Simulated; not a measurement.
Au:
```
CELL_PARAMETERS angstrom
      2.71065     0.00000     0.00000
     -1.35532     2.34749     0.00000
      0.00000     0.00000    26.00000
ATOMIC_POSITIONS crystal
  Au 0.00000 0.00000 0.50000
```
Free-standing layer in the xy plane with vacuum along z and no interaction between images.

Relaxed with r²SCAN+D4. Special points in fractions of this cell's reciprocal vectors: Γ (0.000, 0.000, 0.000); M (0.500, 0.000, 0.000); K (0.333, 0.333, 0.000).

Problem. List the band energies nearest the Fermi level at these points for the unnamed program at the r²SCAN+D4 level (PAW).

Solution. In eV from the Fermi level; about four levels below and three above (degenerate sets whole), none deeper than 8.9 eV; … stands for higher levels left out; points with the same levels are listed once.

```csv
k,below,above
Γ,-4.08 -4.08 -3.43 -1.66 -1.66,1.36 …
M,-4.72 -2.34 -2.28 -0.54,2.26 …
K,-4.09 -4.09 -3.82 -3.82 -2.33,…
```

Space group P6/mmm (flat triangular-type). The layer was typed in or built on a layer type; whether it exists free-standing was not checked. It is flat by the symmetry kept. The r²SCAN+D4 relaxation kept the symmetry of its start; its stability against distortions is not shown here. The pairwise dispersion correction was not fitted to metals. Scalar-relativistic: spin–orbit coupling is off unless named, which matters more the heavier the elements.

Potentials: the later of the program's two PAW sets.
